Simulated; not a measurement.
Nb$_{2}$O$_{5}$, first-principles data

Nb2O5:
```
CELL_PARAMETERS angstrom
      6.35822     2.41768     0.00000
     -6.35822     2.41768     0.00000
     -1.41809     0.00000     5.30052
ATOMIC_POSITIONS crystal
  Nb 0.10025 0.38002 0.24624
  Nb 0.89975 0.61998 0.75376
  Nb 0.38002 0.10025 0.25376
  Nb 0.61998 0.89975 0.74624
  O  0.13385 0.72148 0.12769
  O  0.86615 0.27852 0.87231
  O  0.72148 0.13385 0.37231
  O  0.27852 0.86615 0.62769
  O  0.90117 0.90117 0.75000
  O  0.09883 0.09883 0.25000
  O  0.55640 0.33733 0.97075
  O  0.44360 0.66267 0.02925
  O  0.33733 0.55640 0.52925
  O  0.66267 0.44360 0.47075
```

Space group C2/c (No. 15); conventional cell a = 12.716 Å, b = 4.835 Å, c = 5.487 Å, α = γ = 90.00°, β = 104.98°.

Method: the unnamed program at the LDA level (PAW). Structure relaxed to zero pressure with the same functional. Other levels are named where they apply.

### Cell and energy

* **Volume per atom**: 11.64 Å³
* **Density**: 5.42 g/cm³
* **Formation energy from the elements (no fitted shifts)**: -2.77 eV/atom

### Electronic structure

- Band gap = 2.64 eV (indirect)
- Valence-band maximum = off the standard path, at k = (-0.104, 0.104, 0.052) in fractions of the reciprocal vectors
- Conduction-band minimum = on the Γ–M2 line, 74 % of the way from Γ (k = 0.370, -0.370, -0.370 in fractions of the reciprocal vectors) (2 equivalent valleys)
- Smallest direct gap on the standard path = 2.80 eV
- Electron effective mass = 0.58, 2.2, 3.2 mₑ (principal values)

The workflow started from a Materials Project entry (that database holds measured and hypothetical structures alike); the Crystallography Open Database files this formula in space group No. 15, but the cells were not matched. Its standing as an ambient phase is unchecked. The cell was relaxed with LDA under the symmetry of its start; whether a distortion lowers the energy is not shown. The run is not spin-polarised. The references are the lowest solids computed at this level, not always the standard phases (solids in place of the gases). Spin–orbit coupling is left out wherever it is not named.

Potentials: the later of the program's two PAW sets.
